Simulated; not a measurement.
# ThSi (CsCl-type structure)

Method: PBEsol, scalar-relativistic; no spin polarisation; PAW, 420 eV, Γ-centred 10×10×10 mesh, 0.05 eV Gaussian smearing. The datasets are the program's generated set soft_2.

```
Th Si
1.0
     3.58784    0.00000    0.00000
     0.00000    3.58784    0.00000
     0.00000    0.00000    3.58784
Th Si
1 1
Direct
  0.00000 0.00000 0.00000
  0.50000 0.50000 0.50000
```

This is a trial structure; measured cells of the compound in the Crystallography Open Database are in space group Pnma.

The cell is relaxed to zero pressure at this level.

The cell has space group Pm-3m (read at 0.01 Å). In it the stress is -0.03, -0.03, -0.03, 0.00, 0.00, 0.00 GPa and the largest force component 0.000 eV/Å. Each change below starts from this cell, without further relaxation. Stress is in GPa, positive in compression, in the order xx, yy, zz, yz, xz, xy; energies are counted from the cell above and are free energies with the smearing's entropy, which match forces and stress in a metal.

**Question.** What happens when atom 2 (Si) is moved by 0.02 Å along z?

**Answer.** The energy changes by 0.7 meV per cell, and the force on it along the shift is -0.069 eV/Å (−F/u = 3.43 eV/Å²). Stress: 0.00, 0.00, -0.06, 0.00, 0.00, 0.00.
```
atom  Fx (eV/Å)     Fy      Fz
 Th1      0.000  0.000   0.069
 Si2      0.000  0.000  -0.069
```

**Question.** What stress follows from an engineering strain of 3 % in xz, atoms carried along?

**Answer.** -0.05, 0.12, -0.05, 0.00, 0.77, 0.00 GPa; the energy changes by -3.4 meV per cell.
The stress changes with the wrong sign for a stable crystal (a clamped-atom constant of about -26 GPa), so the cell is unstable against this strain on this mesh; in a metal a finer mesh can change the sign.

Scalar-relativistic only: spin–orbit splittings of the heavy atoms' levels are missing. A displaced or strained copy of the relaxed cell lay 1.6 meV/atom lower, so the structure isn't a true minimum at this level, unless the mesh, which matters in a metal, makes it so.

Cost: 3 timed runs behind this (PBEsol single point; inputs of 2 atoms) took 2.3 to 2.9 s of wall time each, on 4 threads (processor not recorded). The program was a development build.
